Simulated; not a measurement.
## Sr3Cr2Br2O5: no result

The cell (12 atoms) is Sr3Cr2Br2O5 as a generated cell with substituted elements and displaced atoms (not relaxed).

Method: DFT, PBE+U, PAW, plane waves, scalar-relativistic in a development build ahead of 0.2.0.

```yaml
crystal:
  lattice:
    - [-0.027642, 3.852735, 0.008098]
    - [3.932856, -0.027642, -0.038742]
    - [2.077097, 1.886527, -12.709183]
  atoms:
    - { symbol: Cr, position: [0.458413, 0.375915, 0.154299], spin: 3.0 }
    - { symbol: Cr, position: [0.598786, 0.603148, 0.860613], spin: 3.0 }
    - { symbol: O, position: [0.0392, 0.553348, 0.836147] }
    - { symbol: O, position: [0.566779, 0.110315, 0.824577] }
    - { symbol: O, position: [0.909723, 0.393756, 0.172442] }
    - { symbol: O, position: [0.43927, 0.858964, 0.192684] }
    - { symbol: Sr, position: [0.131873, 0.182572, 0.69709] }
    - { symbol: Sr, position: [0.878446, 0.898931, 0.306998] }
    - { symbol: Br, position: [0.322309, 0.302595, 0.406827] }
    - { symbol: Br, position: [0.697156, 0.750296, 0.602179] }
    - { symbol: Sr, position: [0.953226, 0.026129, 0.00525] }
    - { symbol: O, position: [0.53449, 0.462449, 0.986842] }
magnetization:
  spin_polarized: true
hamiltonian:
  xc: pbe
  pseudopotentials: { kind: paw }
  hubbard: { sites: [{ species: Cr, l: d, u_eff: 6.7 }] }
basis:
  ecutwfc: 420
kpoints:
  mp_grid: { grid: [4, 4, 1] }
scf:
  occupations: { method: fermi_dirac, width: 0.02 }
  lower_state_search: "off"
  max_iter: 10
output:
  forces: true
  stress: true
```

The starting density is a sum of atomic densities.

A static U favours moments and orbital order; the result depends on U and need not be the measured state. Only one magnetic start was run, with no search, so the state need not be the lowest.

The run was started with:
```sh
dft run input.yaml --threads 2 --pin off --max-ram 5120MiB --backend cpu --events-out ev --progress --plain --runs-dir out
```

It took 20 s on 2 threads of Arm Neoverse V1, with other jobs on the host, peak memory 0.58 GiB.

```csv
iteration,Harris–Foulkes energy + 25797 (eV),largest residual (eV),M (μB),absolute moment (μB)
1,0.4497,2.30e+01,6.00,7.24
2,1.2701,8.35e+00,6.00,7.25
3,1.7295,4.30e+00,6.00,7.23
4,1.3236,7.59e+00,6.00,7.31
5,1.6961,3.51e-01,6.00,7.25
6,1.6153,2.40e-01,6.00,7.18
7,1.4937,5.16e-01,6.00,7.03
8,1.4271,5.98e-01,6.00,6.78
9,1.4272,4.19e-01,6.00,6.66
10,1.4578,2.11e-01,6.00,6.59
```

The run ends with: did not converge after 10 iterations: dr2 = 2.11e-1 (threshold 1.00e-7), under the density mixer `msr1`, which `scf.mixing.algorithm: auto` chose by the deck's other keys (type `scf.mixing.algorithm: msr1` to keep it) [...]

What is going wrong, and which changes make it converge?

The run is cut off after 10 iterations, too early to settle (residual 2.3e+01 eV at the start, 2.1e-01 eV at the end). The setting at fault is “iteration limit 10”: with the default settings (MSR1 mixing, preconditioner Resta) the same cell converges in 26 iterations, ferromagnetic, site moments Cr1 2.45, Cr2 2.00 μB, total 6.00 μB per cell, a gap of 0.09 eV on the k-mesh. The iteration limit is simply too low. Changes that cure it: iteration limit raised to 200 (26 iterations).
